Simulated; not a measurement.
Consider the following.

GdCu:
```
GdCu
1.0
    3.48839     0.00000     0.00000
    0.00000     3.48839     0.00000
    0.00000     0.00000     3.48839
Gd Cu
1 1
Direct
  0.50000   0.50000   0.50000
  0.00000   0.00000   0.00000
```
The run is spin-polarised, in the one order tried: ferromagnetic.

This is the r²SCAN-relaxed structure.

Task: All from the unnamed program at the r²SCAN level (PAW), unless another level is named. Estimate the Bader charges.

Result: Gd +1.31, Cu -1.31 e.

Space group Pm-3m (CsCl type). The workflow started from an entry of the Crystallography Open Database (COD). Whether it is the stable phase at ambient conditions was not checked. The r²SCAN relaxation kept the symmetry of its start; its stability against distortions is not shown here. The final state is ferromagnetic, the only order run, not a proven ground state. The 4f shell is in the valence, and the state reached may lie above the lowest one. Other orbital occupations within this spin state were not tried. No Hubbard U is applied. Spin–orbit coupling is left out wherever it is not named.

Potentials: the later of the program's two PAW sets.
